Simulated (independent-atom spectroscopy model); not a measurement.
# Ho₃Ge₄: ion backscattering

Material: Ho₃Ge₄, density 8.625 g/cm³ (from a DFT-relaxed cell). Calculated for a thin film: kinematic factor at the mean atomic weight, Rutherford cross section in the laboratory frame with L'Ecuyer screening, area = atoms × cross section. Energy loss, isotope splitting and nuclear resonances are left out, resolution is ideal, and atoms about as light as the ion give no peak.

Conditions: 3 MeV ⁷Li ions, scattering angle 150°.

| energy (keV) | assignment | relative intensity | kinematic factor | cross section (b/sr) |
| --- | --- | --- | --- | --- |
| 2089 | Ge | 30.3 | 0.6965 | 1.49 |
| 2559 | Ho | 100.0 | 0.8531 | 6.57 |

Question: How do the shares of the listed intensity compare with the atomic fractions?

Answer: Ho: 76.8 % of the intensity, 42.9 % of the atoms; Ge: 23.2 % of the intensity, 57.1 % of the atoms. The Rutherford cross section grows roughly as Z².
